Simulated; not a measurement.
## BaTiO3 at a changed volume — quadrupolar parameters

The cell is a structure deposited in the COD, relaxed with PBE at fixed cell and then changed (volume scaled by 1.06, ions relaxed).

```yaml
crystal:
  lattice:
    - [4.07825, 0.00000, 0.00000]
    - [0.00000, 4.07825, 0.00000]
    - [0.00000, 0.00000, 4.09680]
  atoms:
    - { symbol: Ba, position: [0.00000, 0.00000, 0.99075] }
    - { symbol: Ti, position: [0.50000, 0.50000, 0.47487] }
    - { symbol: O, position: [0.50000, 0.50000, 0.03171] }
    - { symbol: O, position: [0.50000, 0.00000, 0.51534] }
    - { symbol: O, position: [0.00000, 0.50000, 0.51534] }
```

Sites (sets of like atoms) are named by element and the number of their first atom in this list.

Level of theory: DFT, PBE, plane waves and PAW, scalar-relativistic, 420 eV cutoff, Γ-centred 8×8×8 k-points, Fermi–Dirac smearing 0.02 eV.

Conventions: |V_zz| ≥ |V_yy| ≥ |V_xx|, η = (V_xx − V_yy)/V_zz, C_Q = eQV_zz/h.

¹³⁷Ba: I = 3/2, Q = 236.0 mb; Ti-49: I = 7/2, Q = 247.0 mb; 17O: I = 5/2, Q = -25.58 mb. Quadrupole moments are those of Pyykkö's year-2017 table.

```tsv
site	atoms (order as listed)	first shell	V_zz (10²¹ V/m²)	η	C_Q (MHz)
Ba	1	12 O at 2.82–2.96 Å	-1.33	0.00	-7.58
Ti	2	6 O at 1.82–2.28 Å	-0.60	0.00	-3.61
O3	3	2 Ti at 1.82–2.28 Å, angle 180°; also 4 Ba at 2.89 Å	1.16	0.00	-0.717
O4	4, 5	2 Ti at 2.05 Å, angle 171°; also 4 Ba at 2.82–2.96 Å	3.40	0.09	-2.11
```

An axis of threefold or higher order runs through Ba, Ti and O3, so V_zz lies along it and η is zero. At O4 V_zz points along the line of its two bonds (within 1°).

Without spin–orbit coupling (the program notes it for Ba) the gradients can shift by some per cent, and by up to a factor of two, as the program warns.

The relaxation (6 steps) took 63 s of wall time (63 s of CPU time) and 0.53 GiB at its peak, on 1 thread of Intel Xeon Platinum 8488C (Sapphire Rapids) (x86_64; 16 cores open to the job, memory cap 3.0 GiB, no GPU), a shared host with a load of 0.5 a core.
